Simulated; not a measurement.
Input, command and steps of a relaxation.

```yaml
crystal:
  lattice:
    - [3.4543462712, 0.0, 0.0]
    - [0.0, 3.4543462712, 0.0]
    - [0.0, 0.0, 3.4543462712]
  atoms:
    - { symbol: Sr, position: [0.5, 0.5, 0.5] }
    - { symbol: Mg, position: [0.0, 0.0, 0.0] }
basis:
  ecutwfc: 500
kpoints:
  mp_grid: { grid: [12, 12, 12] }
hamiltonian:
  xc: r2scan
scf:
  occupations: { method: gaussian, width: 0.1 }
output:
  forces: true
  stress: true
  eigenvalues: true
relax:
  adjacent_minimum: "off"
  f_tol: 0.008
  max_steps: 50
  cell: { stress_tol: 0.08, p_target: 50.0 }
```

```bash
dft run input.yaml --threads 1 --pin off --max-ram 2560MiB --backend cpu --events-out ev --progress --plain --runs-dir out
```

All numbers below come from an electronic-structure code, DFT r2SCAN, scalar-relativistic, plane waves, PAW.

Of 5 frames 5 are shown, positions in Å and forces in eV/Å; the SCF threshold varies from step to step. Steps run on the plane waves of an earlier cell, with a Pulay correction in the pressure. The basis is chosen afresh for the last frame, the zero of the energies, and at times for earlier ones too; energy and pressure can step there, also at an unchanged geometry. Where two frames share a geometry here, they differ by under 2 meV/atom and 0.3 GPa. The relaxation lowers the enthalpy F + PV at the target pressure, so the free energy itself can rise.

```xyz
2
Lattice="3.4543 0.0000 0.0000 0.0000 3.4543 0.0000 0.0000 0.0000 3.4543" Properties=species:S:1:pos:R:3:forces:R:3 pbc="T T T" step=1 free_energy_over_end_meV_per_atom=-660.75 pressure_GPa=33.01
Sr    1.7272    1.7272    1.7272    0.0000    0.0000    0.0000
Mg    0.0000    0.0000    0.0000    0.0000    0.0000    0.0000
2
Lattice="3.2859 0.0000 0.0000 0.0000 3.2859 0.0000 0.0000 0.0000 3.2859" Properties=species:S:1:pos:R:3:forces:R:3 pbc="T T T" step=2 free_energy_over_end_meV_per_atom=90.51 pressure_GPa=52.32
Sr    1.6430    1.6430    1.6430    0.0000    0.0000    0.0000
Mg    0.0000    0.0000    0.0000    0.0000    0.0000    0.0000
2
Lattice="3.3045 0.0000 0.0000 0.0000 3.3045 0.0000 0.0000 0.0000 3.3045" Properties=species:S:1:pos:R:3:forces:R:3 pbc="T T T" step=3 free_energy_over_end_meV_per_atom=-5.72 pressure_GPa=49.87
Sr    1.6522    1.6522    1.6522    0.0000    0.0000    0.0000
Mg    0.0000    0.0000    0.0000    0.0000    0.0000    0.0000
2
Lattice="3.3035 0.0000 0.0000 0.0000 3.3035 0.0000 0.0000 0.0000 3.3035" Properties=species:S:1:pos:R:3:forces:R:3 pbc="T T T" step=4 free_energy_over_end_meV_per_atom=-0.53 pressure_GPa=50.00
Sr    1.6517    1.6517    1.6517    0.0000    0.0000    0.0000
Mg    0.0000    0.0000    0.0000    0.0000    0.0000    0.0000
2
Lattice="3.3035 0.0000 0.0000 0.0000 3.3035 0.0000 0.0000 0.0000 3.3035" Properties=species:S:1:pos:R:3:forces:R:3 pbc="T T T" step=5 free_energy_over_end_meV_per_atom=0.00 pressure_GPa=50.00
Sr    1.6517    1.6517    1.6517    0.0000    0.0000    0.0000
Mg    0.0000    0.0000    0.0000    0.0000    0.0000    0.0000
```

Time: 40 s on 1 thread of Arm Neoverse V1, on a shared host, peak memory 0.43 GiB.